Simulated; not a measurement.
# Reading a calculation: WC-type AcN

Method: PBE, scalar-relativistic; no spin polarisation; PAW, 600 eV, 10×10×10 k-mesh, Gaussian smearing of 0.05 eV; PAW files: the program's generated set soft_2.

The structure was built from a prototype; whether the compound forms in it isn't claimed.

The relaxed structure (symmetry read at 0.01 Å). The structure is hexagonal, space group P-6m2 (No. 187). Conventional cell: a = 3.708 Å, b = 3.708 Å, c = 3.380 Å, α = 90.00°, β = 90.00°, γ = 120.00°. Ac (site symmetry -6m2) is surrounded by 6 N at 2.73 Å. Around N (site symmetry -6m2) lie 6 Ac at 2.73 Å. (Shells end 15 % past the nearest neighbour.)

Should it be a metal or an insulator?

Formal charges Ac³⁺, N³⁻ balance and leave closed shells on every ion, yet the run finds no gap: the anions' valence bands overlap the cations' empty bands by 0.1 eV on the mesh. Semilocal functionals make gaps too small, by up to about 1 eV in such compounds, so the real crystal may have a narrow gap or be a semimetal.

How ionic is it?

Bader charges against formal ones: Ac +1.80 (+3), N −1.80 (−3). The cations give up 60 % of the formal charge; Bader charges stay under formal ones because the anions' density reaches into the cations' basins, the more so the higher the formal charge and the softer the anion.

How stiff is it, in energy terms?

B0·V0 = 95.4 GPa × 20.12 Å³ = 11.98 eV/atom sets the scale: near the minimum ΔE ≈ ½ B0 V0 x², with x = V/V0 − 1, and a pressure of 1.0 GPa squeezes the volume by about 1 %. At the ends of the curve: x = −5.5 % predicts 18.0 meV/atom and the run gives 19.8; x = +10.0 % predicts 60.2 meV/atom and the run gives 51.1. The curve is steeper than the parabola on the compressed side and flatter on the expanded side: the bulk modulus rises with pressure.

All results together:

```
Volume                                                : 20.12 Å³/atom
Band gap                                              : zero (semimetal)
Density of states at the Fermi level                  : about 0.06 states/(eV·atom) (so small a value isn't resolved on this mesh)
Bader charges                                         : Ac 1.80; N -1.80 e
f electrons (orthogonalised atomic orbitals)          : Ac 0.62
Formation energy from the elements (0 K, uncorrected) : -0.81 eV/atom
Bulk modulus (Birch–Murnaghan)                        : 95 GPa
Pressure derivative B0′                               : 4.1
```

Spin–orbit coupling, which matters for such heavy elements, is left out. A displaced or strained copy of the relaxed cell lay 7.8 meV/atom lower, so the structure isn't a true minimum at this level.

Wall times with 2 atoms in the input, where recorded: PBE single point (2 runs), 6.3 to 30 s each; PBE fixed-volume relaxation (7 runs), 22 to 29 s each. They ran on 2 threads (processor not recorded). This isn't a like-for-like benchmark. The program was a development build.
